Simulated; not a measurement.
CsI2: balancing the decomposition

Method: DFT PBE, scalar-relativistic, plane waves, PAW. Settings: cutoff 420 eV, Γ-centred meshes spaced at most about 0.3 Å⁻¹, and about 0.25 Å⁻¹ or finer for metals (2π included), Gaussian smearing. No spin polarisation.

Formation energies are uncorrected and refer to the elements' standard structures at the same level.

These are static total energies at zero pressure. Spin–orbit coupling, which can matter for I, is left out. In CsI2 Fm-3m an odd number of electrons in the primitive cell allows no gap without spin; a larger cell or a magnetic state could open one. A magnetic state wasn't ruled out in cells without spin, among them CsI2 Fm-3m. The reference form of I is held partly by dispersion forces, which this level lacks.

A trial structure of CsI2 (reached from: SmH2 type (Fm-3m); relaxed: space group Fm-3m (No. 225), a = 8.996 Å) has a formation energy of -0.765 eV/atom. At its composition the lowest mixture among the elements and 4 reference phases computed alike (others may be missing) consists of these:

```tsv
phase	source	ΔE_f (eV/atom)
CsI (Fm-3m)	Materials Project	-1.572
CsI3 (Pnma)	COD	-0.846
```

Problem. Write the balanced decomposition and find its energy per atom, per formula unit and per mole of formula units.

Solution. Balancing Cs and I gives 2 CsI2 → CsI + CsI3. The left side holds 6 atoms, and the products take 2/6 (CsI) and 4/6 (CsI3) of them. The mixture therefore lies at 2/6 × (-1.572) + 4/6 × (-0.846) = -1.088 eV/atom. The reaction energy is -1.088 − (-0.765) = -0.323 eV/atom. Times 3 atoms that is -0.969 eV per CsI2, and times 96.485 it is -93 kJ per mole of CsI2. Decomposition is downhill, so the trial structure is unstable against this mixture.
